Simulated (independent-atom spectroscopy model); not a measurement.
Simulated: angle-resolved photoelectron peak ratio of a uniform film on a substrate, with effective attenuation lengths from TPP-2M inelastic mean free paths (nominal band gaps) corrected for elastic scattering by the single-scattering albedo, Dirac-Hartree-Slater cross sections, magic-angle geometry in the dipole approximation. Angles are from the surface normal. Film ZrO₂ (5.26 g/cm³) on Al₂O₃ (3.95 g/cm³), photon energy 1253.6 eV, peaks Zr 3p3/2 (film) and Al 2s (substrate).

Attenuation lengths: 1.57 nm for the film peak in the film, 1.87 nm for the substrate peak in the film and 2.39 nm in the substrate.

**Question.** The model is R = R∞·[1 − exp(−d/(L_f cos θ))]/exp(−d/(L_s cos θ)), with L_f and L_s the lengths of the film and substrate peaks in the film, and R∞ = 2.343 the ratio of the two bulk signals. How thick is the film?

```
emission angle (°)  film/substrate ratio
                 0                 0.741
                10                 0.753
                20                 0.793
                30                 0.869
                40                 0.998
                45                  1.09
                50                  1.22
                55                  1.40
```

**Answer.** d = 0.45 nm. At normal emission 1 − exp(−d/L_f) = 0.249 and exp(−d/L_s) = 0.786, which gives R ≈ 0.741.
